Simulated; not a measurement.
**Property card for VN**

VN:
```cif
data_NV
_chemical_formula_sum 'V1 N1'
_space_group_name_H-M_alt 'P-6m2'
_space_group_IT_number 187
_space_group_name_Hall 'P -6 2'
_cell_length_a 2.70354
_cell_length_b 2.70354
_cell_length_c 2.61506
_cell_angle_alpha 90.000
_cell_angle_beta 90.000
_cell_angle_gamma 120.000
loop_
_atom_site_label
_atom_site_type_symbol
_atom_site_symmetry_multiplicity
_atom_site_Wyckoff_symbol
_atom_site_fract_x
_atom_site_fract_y
_atom_site_fract_z
_atom_site_occupancy
V1 V 1 a 0.00000 0.00000 0.00000 1
N1 N 1 f 0.66667 0.33333 0.50000 1
```

Space group P-6m2 (No. 187); conventional cell a = 2.7035 Å, b = 2.7035 Å, c = 2.6151 Å, α = 90.00°, β = 90.00°, γ = 120.00°.

Method: HSE06 in a plane-wave PAW code. Structure relaxed to zero pressure with the same functional. Other levels are named where they apply.

Cell and energy:

| Property | Result |
|---|---|
| Volume per atom | 8.28 Å³ |
| Density | 6.52 g/cm³ |

Electronic structure:

| Quantity | Result |
|---|---|
| Electronic character | metallic (no gap) |

Magnetism:

| Quantity | Value |
|---|---|
| Magnetic order | non-magnetic (starting moments vanished in PBEsol; HSE06 started without moments) |

Mechanics:

| Property | Value |
|---|---|
| Bulk modulus (Birch–Murnaghan fit) | 381 GPa |
| Pressure derivative B′ | 4.2 |

Charges:

| Item | Result |
|---|---|
| Bader charges | V +1.51, N -1.51 e |

A made-up cell: these elements were put on the sites of a structure type; the Crystallography Open Database copy checked does not list it. It is not the phase usual at ambient conditions (space group No. 225). The HSE06 relaxation kept the symmetry of its start; its stability against distortions is not shown here. A PBEsol relaxation began spin-polarised and lost its moments; the HSE06 runs then started without any, so a magnetic state under HSE06 is not ruled out. The volume moved by -16 % from the start of the relaxation. The hybrid run found no gap, on a coarse k-mesh.

Potentials: the later of the program's two PAW sets.
